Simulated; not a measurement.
Q: SiC (rock salt, space group No. 225) is relaxed with r²SCAN in a plane-wave PAW code. What lattice parameters of the conventional cell result?

A: a = 4.028 Å.

Q: Is it a metal or does it have a gap at this level?

A: No gap at this level.

Space group Fm-3m (rock salt). This is a known high-pressure phase of the composition, computed here at zero pressure and temperature. Symmetry was held in the r²SCAN relaxation; whether a distortion lowers the energy is not shown. Its formation energy is positive at this level, so the cell may be metastable or incomplete.

Potentials: the later of the program's two PAW sets.
